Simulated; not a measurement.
BAs in space group P6_422 (No. 181; B on 3c, As on 3d), plane-wave PAW PBEsol. The conduction-band minimum lies at M, with 3 equivalent valleys. Second derivatives d²E/dk² of the lowest band at one valley (eV·Å²), along Cartesian directions:

```csv
direction,d²E/dk²
[100],23.62
[010],24.28
[001],39.68
[110],23.95
[101],31.67
[011],31.80
```

Question: Find the principal effective masses, the density-of-states mass and the conductivity mass.

Answer: Off-diagonal terms follow from H_xy = H[110] − (H_xx + H_yy)/2, and m*/mₑ = 7.620 eV·Å² over each eigenvalue: 0.19, 0.31, 0.32. One valley's DOS mass (m₁m₂m₃)^(1/3) = 0.27, conductivity mass 3/(Σ 1/mᵢ) = 0.26 mₑ.

Question: What effective density of states Nc follows at 300 K for parabolic valleys?

Answer: Nc = 2.509e19 × 3 × (0.27)^(3/2) ≈ 1.1e19 cm⁻³.

Question: With the computed static dielectric constant 16.1 (mean of the diagonal), estimate a hydrogenic donor's binding energy and radius.

Answer: E = 13.606 eV × 0.26/16.1² ≈ 14 meV; a = 0.529 Å × ε/m* ≈ 33 Å. Semilocal masses tend to be too small where the gap is.

The start of the workflow was typed in or built on a structure type; neither database checked (COD, Materials Project) lists it. It is not the phase usual at ambient conditions (space group No. 216). Symmetry was held in the PBEsol relaxation; of distortions, only those at the zone centre were tested. Its formation energy is positive at this level, so the cell may be metastable or incomplete. Scalar-relativistic: spin–orbit coupling is off unless named, which matters more the heavier the elements.

Potentials: the earlier of the program's two PAW sets. The files were generated under PBE; for other functionals the program regenerates the frozen cores, and for LDA and PBEsol the local potential too.
